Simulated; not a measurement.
Each is relaxed and computed with PBEsol (plane waves, PAW). Which is the only one with a gap?
A) Y3Si5, P-62m (Y on 3f, Si on 2d, Si on 3g)
B) SiO2, P4_12_12 (Si on 4a, O on 8b)
C) YSi2, fluorite
D) SiGe, R-3m (Ge on 3a, Si on 3b)

B, SiO2, P4_12_12 (Si on 4a, O on 8b). SiO2: gap 5.57 eV (direct); SiGe: metal; Y3Si5: metal; YSi2: metal. Constructed cells (a structure type filled with these elements, in neither database checked): YSi2, fluorite. Typed or built starts, not in the databases checked: SiGe, R-3m (Ge on 3a, Si on 3b); Y3Si5, P-62m (Y on 3f, Si on 2d, Si on 3g). Unstable at this level: YSi2, fluorite. All cells were relaxed under the symmetry of their starts (and spin orders); stability against distortions was not tested throughout. Rows with no word on spin ran without spin polarisation. Spin–orbit coupling is left out wherever it is not named.

Potentials: the later of the program's two PAW sets.
